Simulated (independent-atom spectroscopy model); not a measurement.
**Photoelectron survey of CrAgP₂Se₆**

Material: CrAgP₂Se₆, density 4.641 g/cm³ (from a DFT-relaxed cell). Peak areas are calculated for a homogeneous solid (computed cross sections, dipole angular factors, TPP-2M paths, tabulated binding energies of the elements, no chemical shifts). The TPP-2M gap parameter is set to 0, which shortens the paths if the solid is an insulator. The tabulated P 2p energy lies about 5 eV above that of elemental phosphorus, near the values of phosphates. Listed are full shells bound by more than 14 eV, with kinetic energy above 150 eV and area above 1 % of the strongest (a doublet is listed only if both partners pass the cuts on binding and kinetic energy, and then whole if its stronger partner passes 1 %); Auger lines and the 2s levels of N, O and F are left out, and shallow levels are bands in real solids.

Conditions: photon energy 1486.7 eV, 90° between source and analyser.

Peaks as binding energy (eV) (assignment, relative intensity): 16.2 (P 3s, 1.4), 42.2 (Cr 3p, 6.7), 54.6 (Se 3d5/2, 43.4), 55.5 (Se 3d3/2, 29.9), 58.3 (Ag 4p3/2, 8.2), 63.7 (Ag 4p1/2, 4.2), 74.1 (Cr 3s, 3.7), 97.0 (Ag 4s, 4.0), 135.3 (P 2p3/2, 8.1), 136.2 (P 2p1/2, 4.2), 160.7 (Se 3p3/2, 100.0), 166.5 (Se 3p1/2, 51.5), 189.3 (P 2s, 14.0), 229.6 (Se 3s, 49.5), 368.3 (Ag 3d5/2, 47.9), 374.0 (Ag 3d3/2, 33.0), 573.0 (Ag 3p3/2, 34.3), 574.1 (Cr 2p3/2, 31.0), 583.8 (Cr 2p1/2, 15.9), 603.8 (Ag 3p1/2, 16.6), 696.0 (Cr 2s, 16.1), 719.0 (Ag 3s, 11.9).

Problem. How do the shares of the listed intensity compare with the atomic fractions?

Solution. Se: 51.2 % of the intensity, 60.0 % of the atoms; Ag: 29.9 % of the intensity, 10.0 % of the atoms; Cr: 13.7 % of the intensity, 10.0 % of the atoms; P: 5.2 % of the intensity, 20.0 % of the atoms. Subshell cross sections and mean free paths differ from peak to peak.
